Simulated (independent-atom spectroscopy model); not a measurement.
**Photoelectron survey of B₃Ru₇**

Material: B₃Ru₇, density 10.801 g/cm³ (from a DFT-relaxed cell). Peak areas are calculated for a homogeneous solid (computed cross sections, dipole angular factors, TPP-2M paths, tabulated binding energies of the elements, no chemical shifts). The TPP-2M gap parameter is set to 0, which shortens the paths if the solid is an insulator. At this photon energy non-dipole terms are ignored and TPP-2M is extrapolated. Listed are full shells bound by more than 14 eV, with kinetic energy above 150 eV and area above 1 % of the strongest (a doublet is listed only if both partners pass the cuts on binding and kinetic energy, and then whole if its stronger partner passes 1 %); Auger lines and the 2s levels of N, O and F are left out, and shallow levels are bands in real solids.

Input settings:

```yaml
task: "xps"
elements: ["B", "Ru"]
counts: [3, 7]
density: 10.801   # g/cm^3
photon_energy: 5414.7   # eV
source_analyser_angle: 54.7   # deg
valence_electrons: 65
tpp_gap_parameter: 0.0   # eV
```

Conditions: photon energy 5414.7 eV, 54.7° between source and analyser.

Peaks as binding energy (eV) (assignment, relative intensity): 43.2 (Ru 4p3/2, 3.8), 46.3 (Ru 4p1/2, 2.1), 75.0 (Ru 4s, 3.2), 280.0 (Ru 3d5/2, 6.6), 284.2 (Ru 3d3/2, 4.7), 461.5 (Ru 3p3/2, 23.7), 483.3 (Ru 3p1/2, 13.1), 586.1 (Ru 3s, 16.3), 2838.0 (Ru 2p3/2, 100.0), 2967.0 (Ru 2p1/2, 53.3), 3224.0 (Ru 2s, 43.9).

No peak is listed for B: its lines are not excited, lie outside the range or fall under the cut.
